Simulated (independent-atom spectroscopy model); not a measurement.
TbNiC₂: electron backscattering and penetration

Material: TbNiC₂, density 8.245 g/cm³ (from a DFT-relaxed cell). Monte Carlo simulation with 6000 electron tracks, free-atom Dirac elastic cross sections and the Joy-Luo stopping power; no straggling, secondaries or channelling.

Beam tilt 70° from the normal.

```
beam (keV)  backscatter coefficient  mean exit energy / beam energy  depth holding 99 % of tracks (nm)  median deposition depth (nm)  radius holding 90 % of exits (nm)
         3                     0.58                            0.78                                 52                            11                                 32
        25                     0.64                            0.84                               1500                           370                                820
        30                     0.64                            0.84                               2000                           490                               1100
```

Run: 0.92 s of CPU time on 1 thread of Intel(R) Xeon(R) Processor @ 2.60GHz (shared host), peak memory 0.87 GiB.
